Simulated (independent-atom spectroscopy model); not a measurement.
**SrYb₂O₄: X-ray fluorescence**

Material: SrYb₂O₄, density 8.121 g/cm³ (from a DFT-relaxed cell). Calculated with the Sherman equation for a thick sample under monochromatic light: primary fluorescence only, ideal detector. Only a fixed set of main lines is modelled (Kα, Kβ; from Sc Lℓ, Lη, Lα, Lβ1-4,6,15, Lγ1-3; from Gd Mα and Mβ, which are rough), and Siegbahn partners within 80 eV are merged at their weighted mean. Lines under 1 keV or 0.3 % are left out.

Conditions: 17.479 keV photons, incidence 90°, take-off 30° from the surface.

| energy (keV) | assignment | relative intensity | depth (μm) |
| --- | --- | --- | --- |
| 1.522 | Yb Mα1,2 | 0.89 | 0.45 |
| 6.545 | Yb Lℓ | 1.3 | 2.6 |
| 7.411 | Yb Lα1,2 | 39.5 | 3.3 |
| 7.580 | Yb Lη | 0.67 | 3.5 |
| 8.313 | Yb Lβ4 | 5.6 | 4.2 |
| 8.402 | Yb Lβ1 | 30.7 | 4.3 |
| 8.456 | Yb Lβ6 | 0.54 | 4.3 |
| 8.537 | Yb Lβ3 | 7.8 | 4.4 |
| 8.757 | Yb Lβ2,15 | 9.4 | 4.6 |
| 9.780 | Yb Lγ1 | 3.8 | 3.0 |
| 10.121 | Yb Lγ2,3 | 1.9 | 2.5 |
| 14.142 | Sr Kα1,2 | 100.0 | 4.5 |
| 15.832 | Sr Kβ1,3 | 19.5 | 5.5 |
| 16.085 | Sr Kβ2 | 2.6 | 5.7 |

The depth is the 1/e sampling depth of each line in this geometry.

Q: How do the shares of the listed intensity compare with the atomic fractions?

A: Sr: 54.5 % of the intensity, 14.3 % of the atoms; Yb: 45.5 % of the intensity, 28.6 % of the atoms. Excitation, fluorescence yield and absorption in the matrix differ from line to line. No peak is listed for O (not excited, outside the range or under the cut).
